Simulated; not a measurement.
BaTiO3:
```
BaTiO3
1.0
    3.96988     0.00000     0.00000
    0.00000     3.96988     0.00000
    0.00000     0.00000     3.96988
Ba Ti O
1 1 3
Direct
  0.00000   0.00000   0.00000
  0.50000   0.50000   0.50000
  0.00000   0.50000   0.50000
  0.50000   0.50000   0.00000
  0.50000   0.00000   0.50000
```

x, y and z are the axes in which the lattice vectors are written.

Q: Give the high-frequency dielectric tensor and the Born effective charge tensors of the independent atoms from DFPT, plane-wave PAW PBEsol.

A: 
ε∞:
```
6.73  0.00  0.00
0.00  6.73  0.00
0.00  0.00  6.73
```
Z* of atom 1 (Ba), rows: field, columns: displacement, in e:
```
2.78  0.00  0.00
0.00  2.78  0.00
0.00  0.00  2.78
```
Z* of atom 2 (Ti), rows: field, columns: displacement, in e:
```
7.34  0.00  0.00
0.00  7.34  0.00
0.00  0.00  7.34
```
Z* of atom 3 (O), rows: field, columns: displacement, in e:
```
-5.80   0.00   0.00
 0.00  -2.16   0.00
 0.00   0.00  -2.16
```

Born charges measure polarisation by displacement and can exceed the nominal ionic charges by far.

Space group Pm-3m (cubic perovskite). This is a known high-temperature phase of the composition, computed here at zero pressure and temperature. Symmetry was held in the PBEsol relaxation; its stability against distortions is not shown here. No spin polarisation was allowed. Spin–orbit coupling is left out wherever it is not named.

Potentials: the later of the program's two PAW sets.
